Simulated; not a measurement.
The calculation used DFT PBEsol, scalar-relativistic, plane waves, PAW.

Cutoff 420 eV; k points 18×18×18 on the computed 4-atom cell (Γ-centred); Gaussian smearing, width 0.10 eV; no spin polarisation.

Structure with the computed forces (eV/Å) in the last three columns:

```xyz
4
Lattice="1.5313 0.8841 5.2658 -1.5313 0.8841 5.2658 0.0000 -1.7682 5.2658" Properties=species:S:1:pos:R:3:forces:R:3 pbc="T T T" pressure_GPa=-19.92
Mo    0.0000    0.0000    0.0000    0.0000    0.0000    0.0000
Ti    0.0000    0.0000    7.8987    0.0000    0.0000    0.0000
C     0.0000    0.0000    3.9029    0.0000    0.0000    0.6940
C     0.0000    0.0000   11.8944    0.0000    0.0000   -0.6940
```

Stress tensor (GPa, compression positive):

```
-15.08   0.00   0.00
  0.00 -15.08   0.00
  0.00   0.00 -29.60
```

Timing: the PBEsol single point behind this (4 atoms in its input) took 46 s of wall time on one thread (processor not recorded). The program was a development build.
